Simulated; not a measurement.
SiO2:
```cif
data_O8Si4
_chemical_formula_sum 'Si4 O8'
_space_group_name_H-M_alt 'P 1'
_space_group_IT_number 1
_cell_length_a 5.05312
_cell_length_b 5.05312
_cell_length_c 8.20512
_cell_angle_alpha 90.000
_cell_angle_beta 90.000
_cell_angle_gamma 121.588
loop_
_space_group_symop_operation_xyz
  'x, y, z'
loop_
_atom_site_label
_atom_site_type_symbol
_atom_site_fract_x
_atom_site_fract_y
_atom_site_fract_z
_atom_site_occupancy
Si1 Si 0.42722 0.75493 0.06284 1
Si2 Si 0.57278 0.24507 0.56284 1
Si3 Si 0.75493 0.42722 0.93716 1
Si4 Si 0.24507 0.57278 0.43716 1
O1 O 0.12150 0.55807 0.95123 1
O2 O 0.87850 0.44193 0.45123 1
O3 O 0.55807 0.12150 0.04877 1
O4 O 0.44193 0.87850 0.54877 1
O5 O 0.65422 0.34578 0.75000 1
O6 O 0.34578 0.65422 0.25000 1
O7 O 0.30846 0.30846 0.50000 1
O8 O 0.69154 0.69154 0.00000 1
```

Relaxed with r²SCAN.

Problem. Tabulate the valence density and the electron localisation function along the shortest Si–O contact (1.60 Å), r²SCAN in a plane-wave PAW code.

Solution. 

```tsv
distance from Si (Å)	density (e/Å³)	ELF
0.16	0.06	0.25
0.24	0.10	0.11
0.32	0.16	0.11
0.40	0.26	0.18
0.48	0.39	0.32
0.56	0.56	0.53
0.64	0.75	0.69
0.72	0.99	0.79
0.80	1.27	0.83
0.88	1.62	0.85
0.96	2.11	0.85
1.04	2.78	0.83
1.12	3.63	0.79
1.20	4.59	0.72
1.28	5.55	0.60
1.36	6.41	0.45
1.44	7.09	0.30
```

The density is the valence pseudo-density with augmentation charge, so density and ELF within about 1 Å of a nucleus are not all-electron values.

Space group C222_1. The workflow started from a Materials Project entry (that database holds measured and hypothetical structures alike); the Crystallography Open Database files this formula in space group No. 20, but the cells were not matched. It is not the phase usual at ambient conditions (space group No. 92, 152, 154). The cell was relaxed with r²SCAN under the symmetry of its start; its stability against distortions is not shown here.

Potentials: the later of the program's two PAW sets.
